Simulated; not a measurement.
The relaxed structure here is a generated cell of SnO: the first start was made by placing the elements on the sites of a structure type, and the end was not matched to a known phase here, so it may be hypothetical. Known forms of SnO include space group No. 129.

One stationary structure of SnO. Space group Pmma (No. 51). Level of theory: PBE (plane waves to 420 eV, PAW, scalar-relativistic).

Space group Pmma (No. 51); a = 6.1399 Å, b = 5.9921 Å, c = 3.5580 Å, α = β = γ = 90.00°

```tsv
atom	site	symmetry	x	y	z
Sn	2c	.2/m.	0.0000	0.0000	0.5000
Sn	2f	mm2	0.2500	0.5000	0.2100
O	4g	.2.	0.0000	0.2529	0.0000
```

- Volume per atom = 16.36 Å³
- Density = 6.84 g/cm³
- Band gap = zero (metallic)
- Density of states at the Fermi level = about 0.099 states/eV/atom (0.05 eV Fermi–Dirac broadening, 8×8×13 k-mesh)
- Shortest distances = O–Sn 2.26 Å; O–O 2.96 Å; Sn–Sn 3.07 Å
- k-mesh = 8×8×13

Band energies at high-symmetry points (eV from the Fermi level; labels of this space group; no spin-orbit coupling), from −5 eV up to 4.0 eV:

```json
[
 {"point": "Γ", "energies": "-4.14 -4.04 -3.28 -2.99 -2.82 -2.78 -2.75 -2.15 -1.99 -1.76 0.04 0.14 0.16"},
 {"point": "X", "energies": "-4.04 -4.04 -3.98 -3.98 -2.98 -2.98 -2.95 -2.95 -2.77 -2.77 -0.35 -0.35 1.86 1.86 3.26 3.26"},
 {"point": "S", "energies": "-4.59 -4.59 -4.49 -4.49 -3.59 -3.59 -3.03 -3.03 -1.36 -1.36 -1.19 -1.19 3.20 3.20 3.29 3.29"},
 {"point": "Y", "energies": "-4.87 -3.96 -3.52 -3.48 -3.25 -2.56 -2.44 -2.44 -2.39 -0.65 -0.06 0.04 1.90 3.68"},
 {"point": "Z", "energies": "-4.46 -4.16 -3.32 -2.92 -2.84 -2.77 -2.38 -2.18 -0.66 0.26 0.33 0.89 2.25 3.40 4.01"},
 {"point": "U", "energies": "-4.75 -4.75 -3.37 -3.37 -2.56 -2.56 -2.39 -2.39 -0.74 -0.74 1.73 1.73 3.96 3.96 3.97 3.97"},
 {"point": "R", "energies": "-4.62 -4.62 -3.73 -3.73 -3.68 -3.68 -0.93 -0.93 -0.91 -0.91 2.60 2.60 2.98 2.98"},
 {"point": "T", "energies": "-4.74 -4.20 -4.20 -2.57 -2.27 -1.93 -1.50 -1.02 -0.85 1.09 1.99 2.69 3.02 4.00"}
]
```

No spin polarisation in the result.

The run could not lose the symmetry of its start: the end is stationary, and may be a saddle point rather than a minimum.

It was reached from a disturbed copy of a P4₂/mmc (No. 131) cell, against which it lies -0.05 eV/atom.
